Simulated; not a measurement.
CdSiP$_{2}$:
```xyz
8
Lattice="-2.8472 2.8472 5.2407 2.8472 -2.8472 5.2407 2.8472 2.8472 -5.2407" Properties=species:S:1:pos:R:3 pbc="T T T"
Cd     0.0000     2.8472     2.6204
Cd     0.0000     0.0000     0.0000
Si     2.8472     0.0000     2.6204
Si     0.0000     0.0000     5.2407
P      1.4236     1.6865    -1.3102
P      1.4236     1.1607     3.9306
P      4.0078     1.4236     1.3102
P     -1.1607     1.4236     6.5509
```

Relaxed with r²SCAN.

Problem. Map the valence electron density (e/Å³), cut off at 0.6 on the plane through (0.750, 0.250, 0.500) spanned by u = [0, 0, 1] and v = [1, -1, 0] in lattice vectors, from the unnamed program at the r²SCAN level (PAW).

Solution. x is the fraction of u, y of v (the angle between them is 90°; rows are the nearest grid lines); atoms in the plane: Cd at (0.00, 0.00), Cd at (0.50, 0.25), Si at (0.00, 0.50), Si at (0.50, 0.75).
```
|@@@@@@+==+****+=-:.       .-@@@@@@|
|@@@@@*===++****+-:..      .:*@@@@@|
|@@@@@=---=++***+=-:.      .:=@@@@@|
|@%*-:...::-=+*##*+-::....::-=+*#@@|
|-:.      .:-=*#*+========+*###*+=-|
|:.        .:==-:  :=###%@@@@@@%*=:|
|:.       ..-==-.  .=#@@@@@@@@@@#=:|
|-..     ..:=+#*+-:-+##%%@@@@@@@#+-|
|=-:....::-+*%@@%#+======+*#@@@@%*=|
|*+=====+*#%@@@@#+-::....:-=+#%@@%*|
|+=++***#%@@@@@@*=-..   ..:-=*#%%*+|
| .-*%@@@@@@@@@%*-:.       .:=++-. |
| .-*##%%@@@@@@#+-:.       .:-==-. |
|+=======+*####+=-:..     ..:=+*#*+|
|*+=-::::-==+++++==-:..  ..:-=+###*|
|=-:..   ..:-=#@@@@@@*-:::--=+***+=|
|-:.       .=@@@@@@@@@@+===+****+=-|
|:..       :+@@@@@@@@@@*==++****+-:|
|:..       .=@@@@@@@@@@*=-=++**+=-:|
|-:..      .-*@@@@@@@@*-:::--====--|
|@%*-:.. ...:-=*%@@#+-..  ..:-=+#%@|
|@@@@@=::::-=====-:..      .:=@@@@@|
|@@@@@*----=+++==-:.       .:*@@@@@|
|@@@@@@+==+****+=-:.       .-@@@@@@|
```
Scale: ten equal steps from 0.028 (start of ' ') to 0.600 (end of '@'), in the order ' .:-=+*#%@'; x runs from 0.000 to 1.00, y from 0.000 (bottom) to 1.00 (top).

The density is the valence pseudo-density with augmentation charge, so density and ELF within about 1 Å of a nucleus are not all-electron values.

Space group I-42d (chalcopyrite). Symmetry was held in the r²SCAN relaxation.

Potentials: the later of the program's two PAW sets.
